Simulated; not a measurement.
## ThPb$_{3}$: relaxation

input.yaml:

```yaml
crystal:
  lattice:
    - [4.914508, 0.0, 0.0]
    - [0.0, 4.914508, 0.0]
    - [0.0, 0.0, 4.914508]
  atoms:
    - { symbol: Th, position: [0.0, 0.0, 0.0] }
    - { symbol: Pb, position: [0.0, 0.5, 0.5] }
    - { symbol: Pb, position: [0.5, 0.0, 0.5] }
    - { symbol: Pb, position: [0.5, 0.5, 0.0] }
  symmetry: { tolerance: 0.0003 }
kpoints:
  mp_grid: { grid: [7, 7, 7], shift: [0, 0, 0] }
magnetization:
  spin_polarized: false
scf:
  occupations: { method: fermi_dirac }
  lower_state_search: "off"
hamiltonian:
  pseudopotentials: { kind: paw }
  xc: r2scan
  hubbard:
    projectors: all-electron-ortho-atomic
    sites: [{ species: Th, l: f, u_eff: 2.54 }]
basis:
  ecutwfc: 500
  fft_grid_basis: typed
relax:
  max_steps: 80
  cell: { p_target: 0.0 }
  f_tol: 0.03
output:
  forces: true
  stress: true
  eigenvalues: true
  bader: true
  populations: true
  elf: true
  write_potential: true
  volumetric_format: npy
  dos:
    e_range: [-12, 8]
    de: 0.05
    projected: { site_lists: { Pb: [Pb], Th: [Th] } }
  write_density: true
checkpoint:
  read: saved_state
```

The command:

```bash
dft run input.yaml --threads 2 --pin off --max-ram 2560MiB --backend cpu --events-out ev --progress --plain --runs-dir out
```

Origin of the cell: a database entry, scaled a little.

The smearing width isn't typed, so it takes its default of 0.1 eV.

The saved state is a converged single point of the same cell.

Steps («new basis» is an SCF on plane waves selected anew at the same cell):

| step | ΔF (meV/atom) | max force component (eV/Å) | P (GPa) | volume (Å³) | SCF iterations | step was |
| --- | --- | --- | --- | --- | --- | --- |
| 1 | 0.0 | 0.000 | 0.25 | 118.70 | 7 | accepted |
| 2 | 0.0 | 0.000 | -0.15 | 119.47 | 6 | accepted |
| 3 | -0.1 | 0.000 | 0.00 | 119.17 | 5 | accepted |
| 4 | -0.1 | 0.000 | 0.00 | 119.17 | 4 | new basis |

Step 1, with forces in eV/Å:

```xyz
4
Lattice="4.915 0.000 0.000 0.000 4.915 0.000 0.000 0.000 4.915" Properties=species:S:1:pos:R:3:forces:R:3 pbc="T T T" step=1
Th    0.000    0.000    0.000    0.000    0.000    0.000
Pb    0.000    2.457    2.457    0.000    0.000    0.000
Pb    2.457    0.000    2.457    0.000    0.000    0.000
Pb    2.457    2.457    0.000    0.000    0.000    0.000
```

Step 2, with forces in eV/Å:

```xyz
4
Lattice="4.925 0.000 0.000 0.000 4.925 0.000 0.000 0.000 4.925" Properties=species:S:1:pos:R:3:forces:R:3 pbc="T T T" step=2
Th    0.000    0.000    0.000    0.000    0.000    0.000
Pb    0.000    2.463    2.463    0.000    0.000    0.000
Pb    2.463    0.000    2.463    0.000    0.000    0.000
Pb    2.463    2.463    0.000    0.000    0.000    0.000
```

Step 4, with forces in eV/Å:

```xyz
4
Lattice="4.921 0.000 0.000 0.000 4.921 0.000 0.000 0.000 4.921" Properties=species:S:1:pos:R:3:forces:R:3 pbc="T T T" step=4
Th    0.000    0.000    0.000    0.000    0.000    0.000
Pb    0.000    2.461    2.461    0.000    0.000    0.000
Pb    2.461    0.000    2.461    0.000    0.000    0.000
Pb    2.461    2.461    0.000    0.000    0.000    0.000
```

* Free energy lowered by: 0.1 meV/atom
* Volume change: 0.40 %
* Final pressure: 0.00 GPa
* Relaxation steps listed: 4

Caveats: no spin-orbit coupling, though heavy elements are present; the relaxation held the start's symmetry, so the end may be a saddle point.

Time: 70 s on 2 threads of Arm Neoverse N1, on a shared host, peak memory 0.76 GiB, from a saved density.
